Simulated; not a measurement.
MnCuAs:
```xyz
6
Lattice="3.6805 0.0000 0.0000 0.0000 3.6805 0.0000 0.0000 0.0000 6.4073" Properties=species:S:1:pos:R:3 pbc="T T T"
Mn     0.0000     0.0000     0.9641
Mn     1.8402     1.8402     5.4432
Cu     0.0000     1.8402     3.2036
Cu     1.8402     0.0000     3.2036
As     0.0000     0.0000     4.9537
As     1.8402     1.8402     1.4535
```
The run started spin-polarised and ended antiferromagnetic, with the two Mn moments opposed; the ↑ and ↓ bands coincide.

Relaxed with PBE. Special points in fractions of this cell's reciprocal vectors: Γ (0.000, 0.000, 0.000); X (0.000, 0.500, 0.000); M (0.500, 0.500, 0.000); Z (0.000, 0.000, 0.500); R (0.000, 0.500, 0.500); A (0.500, 0.500, 0.500).

**Question.** List the band energies nearest the Fermi level at these points for plane-wave PAW PBE.

**Answer.** In eV from the Fermi level; about four levels below and three above (degenerate sets whole), none deeper than 8.9 eV; points with the same levels are listed once.

```
k                      below                above
---  -----------------------  -------------------
Γ ↑  -1.30 -0.62 -0.35 -0.35  0.30 0.85 1.55 1.55
X ↑  -2.05 -1.71 -1.28 -0.31       0.58 1.08 1.21
M ↑  -2.15 -2.00 -2.00 -1.40  0.21 0.39 0.65 0.65
Z ↑  -1.60 -0.55 -0.52 -0.52       0.31 1.48 1.48
R ↑  -2.27 -2.10 -1.33 -1.01       0.44 0.66 0.76
A ↑  -1.97 -1.97 -1.83 -1.54       0.84 0.84 0.92
```

Space group P4/nmm. The first step of the workflow began from a Materials Project structure, measured or hypothetical; the Crystallography Open Database copy checked does not list it. Its standing as an ambient phase is unchecked. Symmetry was held in the PBE relaxation, as lowered by the spin order; its stability against distortions is not shown here. Magnetic state: antiferromagnetic, chosen from 3 collinear starts compared on coarse meshes (ties went to the first, and starts can fall back to one state), not a proven ground state. Point labels and valley counts follow the cell and symmetry of the run, lower than the named group. Spin–orbit coupling is left out wherever it is not named.

Potentials: the later of the program's two PAW sets.
